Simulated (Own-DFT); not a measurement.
# Same atoms, different arrangement: C16Si16, 32 atoms

All numbers below are calculated, not measured. The program, named Own-DFT, is a retired in-house plane-wave density functional code that no person has reviewed. Each row is one single-point run on a periodic cell that was not relaxed, without spin or spin-orbit coupling.

Settings of every run: PBE; PseudoDojo norm-conserving scalar-relativistic files; cutoff 42 hartree; 5 x 5 x 3 k mesh centred on Gamma; Fermi-Dirac smearing of 0.1 eV.

Known limits: forces on such cells passed a denser k mesh, each cell not checked; stress not checked against mesh or cutoff.

All cells hold the same atoms in the same cell, with vectors in Å (6.165, 0.000, 0.000); (-3.083, 5.339, 0.000); (0.000, 0.000, 10.068). Every atom was moved at random from its ideal site; u is the rms move along one axis. E is the free energy of the cell above the lowest run. The arrangements:

- A: 2H SiC
- B: 4H SiC

| arrangement | u (Å) | E (eV) | P (GPa) |
|---|---|---|---|
| A | 0.0301 | 0.224 | 3.88 |
| A | 0.0302 | 0.185 | 3.82 |
| A | 0.0306 | 0.228 | 3.89 |
| A | 0.0544 | 2.535 | 5.56 |
| A | 0.0580 | 3.113 | 6.52 |
| A | 0.0582 | 2.955 | 5.94 |
| B | 0.0286 | 0.000 | 3.78 |
| B | 0.0301 | 0.061 | 3.67 |
| B | 0.0315 | 0.076 | 3.71 |
| B | 0.0575 | 2.871 | 5.72 |
| B | 0.0611 | 3.635 | 6.60 |
| B | 0.0698 | 4.984 | 7.79 |

Question: once the cost of the random moves is taken out, how do the arrangements rank?

## Worked answer

Fit E = a + b u², with one b for all and one a for each arrangement, and with residuals divided by u², since the noise grows with the moves. Then b = 1187 eV/Å², the scatter at u = 0.04 Å is 0.08 eV, and against A:

- B: -0.13 ± 0.03 eV (lower)

These are energies of unrelaxed cells. Relaxing the atoms lowers the strained arrangements most, so the gaps would shrink and small ones could change sign.
